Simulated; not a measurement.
PbSe:
```
PbSe
1.0
    0.00000     3.06690     3.06690
    3.06690     0.00000     3.06690
    3.06690     3.06690     0.00000
Pb Se
1 1
Direct
  0.00000   0.00000   0.00000
  0.50000   0.50000   0.50000
```

Relaxed with PBE+D3(BJ). Special points in fractions of this cell's reciprocal vectors: Γ (0.000, 0.000, 0.000); X (0.500, 0.000, 0.500); U (0.625, 0.250, 0.625); K (0.375, 0.375, 0.750); L (0.500, 0.500, 0.500); W (0.500, 0.250, 0.750).

List the band energies nearest the valence-band maximum at these points for the unnamed program at the PBE+D3(BJ) level (PAW).

In eV from the valence-band maximum; about four levels below and three above (degenerate sets whole), none deeper than 8.9 eV; points with the same levels are listed once.

| k | below | above |
|---|---|---|
| Γ | -6.31 -1.85 -1.85 -1.85 | 4.70 4.70 4.70 |
| X | -7.36 -4.93 -3.20 -3.20 | 3.72 5.59 5.59 |
| U | -8.01 -4.53 -2.69 -2.37 | 3.39 4.01 5.42 |
| L | -8.76 -1.45 -1.45 0.00 | 0.31 1.71 1.71 |
| W | -7.98 -4.19 -4.19 -0.78 | 1.90 4.95 4.95 |

Space group Fm-3m (rock salt). Symmetry was held in the PBE+D3(BJ) relaxation; of distortions, only those at the zone centre were tested. The volume moved by -18 % from the start of the relaxation. Scalar-relativistic: spin–orbit coupling is off unless named, which matters more the heavier the elements.

Potentials: the later of the program's two PAW sets.
